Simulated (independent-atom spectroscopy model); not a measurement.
## CaAu₃: electron backscattering and penetration

Material: CaAu₃, density 12.976 g/cm³ (from a DFT-relaxed cell). Monte Carlo simulation with 6000 electron tracks, free-atom Dirac elastic cross sections and the Joy-Luo stopping power; no straggling, secondaries or channelling.

Input settings:

```yaml
task: "sem"
elements: ["Ca", "Au"]
counts: [1, 3]
density: 12.976   # g/cm^3
beam_energy: [3, 20, 30]   # keV
tilt: 45   # deg
```

Beam tilt 45° from the normal.

| beam (keV) | backscatter coefficient | mean exit energy / beam energy | depth holding 99 % of tracks (nm) | median deposition depth (nm) | radius holding 90 % of exits (nm) |
| --- | --- | --- | --- | --- | --- |
| 3 | 0.51 | 0.75 | 48 | 11 | 24 |
| 20 | 0.55 | 0.80 | 730 | 190 | 380 |
| 30 | 0.57 | 0.81 | 1400 | 380 | 730 |

Run: 1.2 s of CPU time on 1 thread of Intel(R) Xeon(R) Processor @ 2.60GHz (shared host), peak memory 0.87 GiB.
